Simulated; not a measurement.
# Ba2SO (ordering on rocksalt): G0W0 against its settings

Ba2SO as one 4-atom ordering (P4/mmm) on the rocksalt lattice, relaxed with r2SCAN; one-shot G0W0 without spin-orbit coupling. All values are calculated for a non-magnetic cell, which may be hypothetical.

```
O Ba S
1.0
     4.29302    0.00000    0.00000
     0.00000    4.29302    0.00000
     0.00000    0.00000    6.07753
O Ba S
1 2 1
Direct
  0.00000 0.00000 0.00000
  0.00000 0.00000 0.50000
  0.50000 0.50000 0.00000
  0.50000 0.50000 0.50000
```

Gaps are read over the mesh points alone. G0W0 here is at a finite number of bands, screening cutoff and k mesh, not at the basis limit.
```csv
start,potentials,frequency model,mesh,empty bands,screening cutoff (eV),Kohn-Sham gap (eV),G0W0 gap (eV),rough cost
PBE,PAW,contour deformation,4×4×2,181,80,1.63,2.36,50 core-seconds
PBE,PAW,contour deformation,4×4×2,421,140,1.63,2.47,4 core-minutes
PBE,PAW,contour deformation,4×4×2,774,210,1.63,2.57,24 core-minutes
HSE06,PAW,contour deformation,4×4×2,421,140,2.74,2.98,12 core-minutes
LDA,PAW,contour deformation,4×4×2,421,140,1.57,2.58,5 core-minutes
r2SCAN,PAW,contour deformation,4×4×2,421,140,1.95,2.61,6 core-minutes
PBE,PAW,Godby-Needs pole,4×4×2,421,140,1.63,2.43,8 core-minutes
PBE,PAW,contour deformation,4×4×4,181,80,1.64,2.42,2.3 core-minutes
PBE,norm-conserving,contour deformation,4×4×2,421,140,1.63,2.48,11 core-minutes
```

G0W0 moves the gap on the mesh from 1.63 eV (PBE) to 2.57 eV (direct at Γ). Renormalisation factors Z lie between 0.67 and 0.81.

Raising bands and cutoff together moves the gap by +0.11 eV (80 to 140 eV), then +0.10 eV (140 to 210 eV); the last step is still large, so the basis limit isn't reached. Starting from HSE06 (2.74 eV against PBE's 1.63 eV) gives 2.98 eV, +0.51 eV from G0W0@PBE at the same screening cutoff. Starting from LDA (1.57 eV against PBE's 1.63 eV) gives 2.58 eV, +0.11 eV from G0W0@PBE at the same screening cutoff. Starting from r2SCAN (1.95 eV against PBE's 1.63 eV) gives 2.61 eV, +0.14 eV from G0W0@PBE at the same screening cutoff. The Godby-Needs plasmon pole differs from contour deformation by -0.04 eV. A 4×4×4 mesh in place of 4×4×2 changes the opening over PBE by +0.04 eV (the gap on the mesh by +0.06 eV). Norm-conserving potentials (wave cutoff 1240 eV against 420 eV) shift the quasiparticle gap by +0.01 eV and the PBE gap by 0.00 eV. r2SCAN runs take a wave cutoff of 500 eV.

Hardware for the timed runs behind this: 2 threads of Intel Xeon Platinum 8488C (Sapphire Rapids). The hosts were shared, and the program was a development build.
